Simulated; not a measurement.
A starting guess for TaN:

```yaml
crystal:
  lattice:
    - [4.39000, 0.00000, 0.00000]
    - [0.00000, 4.39000, 0.00000]
    - [0.00000, 0.00000, 4.39000]
  atoms:
    - { symbol: Ta, position: [0.00000, 0.50000, 0.50000] }
    - { symbol: N, position: [0.50000, 0.00000, 0.00000] }
    - { symbol: Ta, position: [0.50000, 0.50000, 0.00000] }
    - { symbol: N, position: [0.00000, 0.50000, 0.00000] }
    - { symbol: Ta, position: [0.50000, 0.00000, 0.50000] }
    - { symbol: N, position: [0.00000, 0.00000, 0.50000] }
```

### Question
What pressure does r²SCAN in a plane-wave PAW code find here?

### Answer
-26.0 GPa.

### Question
Cell and atoms are relaxed under the start's symmetry. What changes?

### Answer
The volume shrinks by 10.5 % and the energy changes by -132 meV/atom; space group Pm-3m. Structure at the end of this first relaxation, on a coarse k-mesh:
```yaml
crystal:
  lattice:
    - [4.23011, 0.00000, 0.00000]
    - [0.00000, 4.23011, 0.00000]
    - [0.00000, 0.00000, 4.23011]
  atoms:
    - { symbol: Ta, position: [0.00000, 0.50000, 0.50000] }
    - { symbol: N, position: [0.50000, 0.00000, 0.00000] }
    - { symbol: Ta, position: [0.50000, 0.50000, 0.00000] }
    - { symbol: N, position: [0.00000, 0.50000, 0.00000] }
    - { symbol: Ta, position: [0.50000, 0.00000, 0.50000] }
    - { symbol: N, position: [0.00000, 0.00000, 0.50000] }
```

The start of the workflow was typed in or built on a structure type; neither database checked (COD, Materials Project) lists it. It is a hypothetical NbO-type cell, not the hexagonal phase of TaN usual at ambient conditions. The cell was relaxed with r²SCAN under the symmetry of its start; its stability against distortions is not shown here. No spin polarisation was allowed. Spin–orbit coupling is left out wherever it is not named.

Potentials: the earlier of the program's two PAW sets. The files were generated under PBE; for other functionals the program regenerates the frozen cores, and for LDA and PBEsol the local potential too.
